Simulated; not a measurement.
BeAlNO:
```
BeAlNO
1.0
    3.00177     0.00000     0.00000
   -1.50089     2.59961     0.00000
    0.00000     0.00000     4.68585
Al Be O N
1 1 1 1
Cartesian
  0.00000   1.73307   2.39688
  1.50089   0.86654   4.64107
  0.00000   1.73307   0.53342
  1.50089   0.86654   2.97174
```

Relaxed with PBE. Special points in fractions of this cell's reciprocal vectors: Γ (0.000, 0.000, 0.000); M (0.500, 0.000, 0.000); K (0.333, 0.333, 0.000); A (0.000, 0.000, 0.500); L (0.500, 0.000, 0.500); H (0.333, 0.333, 0.500).

Problem. List the band energies nearest the valence-band maximum at these points for PBE in a plane-wave PAW code.

Solution. In eV from the valence-band maximum; about four levels below and three above (degenerate sets whole), none deeper than 8.9 eV; points with the same levels are listed once.

```json
[
 {"k": "Γ", "below": "-2.03 -2.03 -0.54 0.00 0.00", "above": "4.37 8.11 11.48 11.48"},
 {"k": "M", "below": "-3.95 -3.10 -1.91 -0.66", "above": "6.55 7.47 9.17"},
 {"k": "K", "below": "-3.72 -3.36 -2.60 -2.00", "above": "6.21 9.54 10.17"},
 {"k": "A", "below": "-1.97 -1.97 -0.08 -0.08", "above": "5.84 7.66 11.26 11.26"},
 {"k": "L", "below": "-2.89 -2.29 -1.29 -1.02", "above": "5.65 6.90 9.96"},
 {"k": "H", "below": "-4.65 -3.66 -1.52 -0.94", "above": "7.66 8.48 9.11"}
]
```

Space group P3m1. The start of the workflow was typed in or built on a structure type; neither database checked (COD, Materials Project) lists it. Whether it is the stable phase at ambient conditions was not checked. The PBE relaxation kept the symmetry of its start; whether a distortion lowers the energy is not shown.

Potentials: the earlier of the program's two PAW sets.
